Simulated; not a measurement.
The relaxed structure here is a generated cell of ZrCl: the first start was made by placing the elements on the sites of a structure type, and the end was not matched to a known phase here, so it may be hypothetical.

The end point of a relaxation of ZrCl. Level of theory: PBE (plane waves to 420 eV, PAW, scalar-relativistic).

```xyz
4
Lattice="3.2823 0.0000 0.0000 -1.6412 2.8426 0.0000 0.0000 0.0000 9.0323" Properties=species:S:1:pos:R:3 pbc="T T T"
Zr     0.0000     1.8950     0.3676
Zr     1.6412     0.9475     4.8838
Cl     0.0000     1.8950     3.0177
Cl     1.6412     0.9475     7.5339
```

Task: Determine the symmetry and give the standard cell with its independent sites.

Result: Space group P6₃mc (No. 186); a = 3.282 Å, b = 3.282 Å, c = 9.032 Å, α = 90.00°, β = 90.00°, γ = 120.00°

| atom | site | symmetry | x | y | z |
|---|---|---|---|---|---|
| Zr | 2b | 3m. | 0.3333 | 0.6667 | 0.0407 |
| Cl | 2b | 3m. | 0.3333 | 0.6667 | 0.3341 |

The space group and occupied sites are those of wurtzite, but the cell is strongly stretched along c and the four neighbours of each atom are far from a regular tetrahedron, so it is not a true wurtzite structure.

Task: Give the shortest distances between elements (the closest pairs, up to four, under 3.6 Å).

Result: Cl–Zr 2.65 Å; Zr–Zr 3.28 Å; Cl–Cl 3.28 Å.

| Property | Value |
|---|---|
| Volume per atom | 21.07 Å³ |
| Density | 4.99 g/cm³ |
| Band gap | no gap (metallic) |
| Density of states at the Fermi level | about 1.1 states/eV/atom (0.05 eV Fermi–Dirac broadening, 16×16×5 k-mesh) |
| Magnetic moment | net 0.28 μB/atom, ferromagnetic |

Spin state reached: ferromagnetic (net 0.28 μB/atom); this is not the lowest state found, as an antiferromagnetic order of the two Zr layers came out slightly lower in energy. No Hubbard U is applied.

The run could not lose the symmetry of its start; a randomly shaken copy of 8 atoms returns to nearly the same structure, but with the antiferromagnetic order.
